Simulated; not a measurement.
## IrSe, settings compared

Input:

```yaml
crystal:
  lattice:
    - [2.70677057, 2.57572178, 0.0]
    - [2.70677057, -2.57572178, 0.0]
    - [0.87957079, 0.0, -10.04952482]
  atoms:
    - { symbol: Ir, position: [0.8018, 0.8018, 0.3518] }
    - { symbol: Ir, position: [0.1982, 0.1982, 0.6482] }
    - { symbol: Se, position: [0.7311, 0.7311, 0.5971] }
    - { symbol: Se, position: [0.2689, 0.2689, 0.4029] }
  symmetry: { tolerance: 0.0003 }
kpoints:
  mp_grid: { grid: [5, 5, 2], shift: [0, 0, 0] }
magnetization:
  spin_polarized: false
scf:
  occupations: { method: fermi_dirac }
hamiltonian:
  pseudopotentials: { kind: paw }
  xc: r2scan
basis:
  ecutwfc: 500
output:
  forces: true
  stress: true
  eigenvalues: true
```

Run with:

```bash
dft run input.yaml --threads 1 --pin off --max-ram 2560MiB --backend cpu --events-out ev --progress --plain --runs-dir out
```

Origin of the cell: a known structure type with other elements, at an estimated volume, so it need not be a known compound.

The smearing width isn't typed, so it takes its default of 0.1 eV.

Output of this run (shortened):

```
Pseudopotentials: kind: paw
Pseudopotential: Ir, paw, valence charge 17, recommended cutoff 500 eV (meta_gga), Ir.paw
Pseudopotential: Se, paw, valence charge 16, recommended cutoff 500 eV (meta_gga), Se.paw
Functional definition: r2SCAN
  exchange = r2scan_x(k0 = k0, k1 = k1, a1 = a1)
  correlation = r2scan_c
Crystal: 4 atoms, lattice volume = 140.128 Å³
Basis set: ecut = 500 eV, 3539 PW (Γ), exchange–correlation on 120×120×300 points (64 copies of the dense FFT grid, shifted against one another)
Bands: 40, of which v1, the nominal top of the filled ones, is band 33 counted from 1 (32 counted from 0)
Symmetry: 4 space group operations
Space group: C2/m (ITA 12), of the structure as read, at distance tolerance 1.6e-3 Å
[… 7 lines left out …]
Initial density: superposition of atomic densities (neutral atoms: chi_scale 0, normalization atom), corrected by the library's trained network
Functional: x = r2scan, c = r2scan; τ floored in thin density (d = 2e-4 eV/Å³)
SCF iter   1: F=—  HF=-34850.197743 eV  Δρ=7.54e-3  dr2=6.72e-2  dr2_τ=1.37e-1
SCF iter   2: F=—  HF=-34850.305455 eV  Δρ=3.88e-3  dr2=2.34e-2  dr2_τ=2.45e-3
SCF iter   3: F=—  HF=-34850.301119 eV  Δρ=1.15e-3  dr2=3.72e-3  dr2_τ=1.76e-4
SCF iter   4: F=—  HF=-34850.300965 eV  Δρ=4.55e-4  dr2=7.08e-4  dr2_τ=4.82e-5
SCF iter   5: F=—  HF=-34850.300788 eV  Δρ=9.22e-5  dr2=1.54e-5  dr2_τ=1.09e-6
SCF iter   6: F=—  HF=-34850.300781 eV  Δρ=2.95e-5  dr2=1.83e-6  dr2_τ=4.98e-8
SCF iter   7: F=—  HF=-34850.300782 eV  Δρ=1.15e-5  dr2=2.80e-7  dr2_τ=2.61e-8
SCF iter   8: F=-34850.300782 eV  HF=-34850.300782 eV  Δρ=2.77e-6  dr2=1.69e-8  dr2_τ=4.51e-9
SCF 1 converged in 8 iterations: F = -34850.300782 eV  dr2 = 1.69e-8
SCF converged after 8 iterations
Free energy (F): -34850.300782 eV
Harris-Foulkes:  -34850.300782 eV  (|F-HF|=6.64e-9)
Internal energy: -34850.217791 eV  (E = F + TS)
E sigma→0 (E₀):  -34850.259286 eV
Entropy (-TS):   -0.082991 eV (-20.748 meV/atom)
Fermi energy:    6.239267 eV
--- Per-component energies (eV) ---
  E_band       = -1702.219014
  E_kinetic    = 1481.264655
  E_local      = -20742.312837  (includes V_loc(G=0)·N_el)
  E_nonlocal   = -1031.902613
  E_hartree    = 9742.386238
  E_xc         = -700.018965
  E_vxc        = -868.482440  (∫ρ·V_xc dr)
  E_paw        = -22356.450266  (= ΣΔE_a)
  E_vpaw       = -77.408346  (= ΣTr[D̂ρ^β])
  E_aug_tail   = -0.000454  (compensation charges beyond the density's cutoff)
  E_vtau       = 51.862255  (kinetic-family band-sum trace: ∫τ·v_τ [+ j·A + Jᵃ·Aᵃ] dr)
  E_ewald      = -1239.020221
  E_core_change = -4.163328  (= ΣΔE_core)
  E_smearing   = -0.082991  (= −TS)
  Σ components = -34850.300782   (vs F -34850.300782, Δ=0.00e0)
--- Forces (eV/Å), atoms counted from 1 ---
  atom   1  Ir     0.225048    -0.000000    -2.508116
  atom   2  Ir    -0.225048     0.000000     2.508116
  atom   3  Se     0.363169    -0.000000    -1.391728
  atom   4  Se    -0.363169     0.000000     1.391728
  max |Σ_I F_I| component: 2.22e-16 eV/Å
--- Stress (GPa, compression-positive) ---
       -9.232664       0.000000      -0.043125
        0.000000      -8.203727      -0.000000
       -0.043126      -0.000000      -5.485278
  P = ⅓ Tr σ = -7.6406 GPa (-76.406 kbar)
```

The same input was run again with these changes:

1. `scf.eigensolver.kind` default → davidson
2. `scf.algorithm` default → direct_min; `scf.convergence.dr2_threshold` default → 1.0e-09; `hamiltonian.hubbard` default → { sites: [{ species: Ir, l: d, u_eff: 5.0 }], double_counting: fll }
3. `hamiltonian.xc` r2scan → lda; `scf.mixing.algorithm` default → broyden; `scf.mixing.beta` default → 0.3; `scf.mixing.ndim` default → 16
4. `hamiltonian.hubbard` default → { sites: [{ species: Ir, l: d, u_eff: 20.0 }] }; `scf.max_iter` default → 80

| run | end | SCF iterations | P (GPa) | max force component (eV/Å) | moment (μB) | ΔE(σ→0) (meV/atom) |
| --- | --- | --- | --- | --- | --- | --- |
| base | converged | 8 | -7.64 | 2.508 | – | 0 |
| 1 | converged | 8 | -7.64 | 2.508 | – | 0.00 |
| 2 | converged | 10 | -6.74 | 2.494 | – | – |
| 3 | converged | 9 | -10.07 | 2.641 | – | – |
| 4 | converged | 52 | 10.38 | 2.493 | – | – |

Energies are compared only where functional, datasets, charge and starting cell are the same.

Not properties of the system: run 4 (an enormous U).

Caveats of the base run: no moments, though an odd count or open d shells may carry them; no spin-orbit coupling, though heavy elements are present; the k mesh is coarse if the cell is a metal.

Run 4: the electronic state may be unstable; the program can leave such a cell on a higher state.

The base run ran for 15 s on 1 thread of Arm Neoverse V2 (shared host), peak memory 0.7 GiB, from the program's own first density.
